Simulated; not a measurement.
AcN in the antiNiAs structure

Level of theory: DFT, PBE, scalar-relativistic, no spin polarisation; plane waves to 600 eV with PAW datasets, Γ-centred 8×8×4 mesh, 0.05 eV Gaussian smearing; PAW files: the program's generated set soft_2.

```yaml
crystal:
  lattice:
    - [3.77077, 0.00000, 0.00000]
    - [-3.77077, 6.53117, 0.00000]
    - [0.00000, 0.00000, 6.58246]
  atoms:
    - { symbol: Ac, position: [0.33333, 0.33333, 0.25000] }
    - { symbol: Ac, position: [0.66667, 0.16667, 0.75000] }
    - { symbol: N, position: [0.00000, 0.00000, 0.00000] }
    - { symbol: N, position: [0.00000, 0.00000, 0.50000] }
    - { symbol: Ac, position: [0.33333, 0.83333, 0.25000] }
    - { symbol: Ac, position: [0.66667, 0.66667, 0.75000] }
    - { symbol: N, position: [0.00000, 0.50000, 0.00000] }
    - { symbol: N, position: [0.00000, 0.50000, 0.50000] }
```

The structure was built from a prototype; whether the compound forms in it isn't claimed.

The cell above (space group P6_3/mmc at a tolerance of 0.05 Å) comes from a relaxation within its symmetry on a finer mesh. All atoms were then moved at random (spread 0.05 Å) and the cell was relaxed without symmetry at fixed volume.

Does the structure survive?

It doesn't stay. The energy falls by 6.5 meV/atom and the symmetry goes from P6_3/mmc to P6_3mc (No. 186, tolerance 0.05 Å). The gap goes from 0.41 eV to 0.96 eV.

The relaxed cell:

```
CELL_PARAMETERS angstrom
3.76896 -0.00061 -0.00075
-3.77002 6.52580 0.00138
-0.00132 0.00063 6.59168
ATOMIC_POSITIONS crystal
Ac 0.33627 0.33409 0.23770
Ac 0.66958 0.16757 0.73780
N 0.00270 0.00077 0.02164
N 0.00290 0.00093 0.52159
Ac 0.33620 0.83409 0.23795
Ac 0.66949 0.66757 0.73789
N 0.00299 0.50071 0.02167
N 0.00282 0.50110 0.52169
```

Conventional cell at that tolerance: a = 3.77 Å, b = 3.77 Å, c = 6.59 Å, α = 90.00°, β = 90.00°, γ = 120.00°.

step (a selection, trial steps included), E − E(end) (meV/atom) and a bar:
```
        1       27.5 ###############
        2       56.7 ##############################
        3        6.2 ###
        4        4.5 ##
        5        0.8 
        6        0.0 
        7        0.0
```

Spin–orbit coupling, which matters for such heavy elements, is left out. The k-mesh is coarse, so small energy differences aren't converged.

Wall-clock times with 8 atoms in the input, where recorded: PBE single point, 2 min; PBE fixed-volume relaxation, 31 min. They ran on 2 threads (processor not recorded). Each time covers all that its run computed. The program was a development build.
